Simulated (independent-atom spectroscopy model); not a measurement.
## X-ray fluorescence of Ga₂O₃

Material: Ga₂O₃, density 5.88 g/cm³ (nominal value). Simulated primary fluorescence of a thick homogeneous sample (Sherman equation, xraylib cascade cross sections); no secondary enhancement or detector response. Only a fixed set of main lines is modelled (Kα, Kβ; from Sc Lℓ, Lη, Lα, Lβ1-4,6,15, Lγ1-3; from Gd Mα and Mβ, which are rough), and Siegbahn partners within 80 eV are merged at their weighted mean. Lines under 1 keV or 0.3 % are left out.

Conditions: 12 keV photons, incidence 90°, take-off 30° from the surface.

```tsv
energy (keV)	assignment	relative intensity	depth (μm)
9.243	Ga Kα1,2	100.0	9.4
10.263	Ga Kβ1,3	15.5	10
```

The depth is the 1/e sampling depth of each line in this geometry.

No peak is listed for O: its lines are not excited, lie outside the range or fall under the cut.
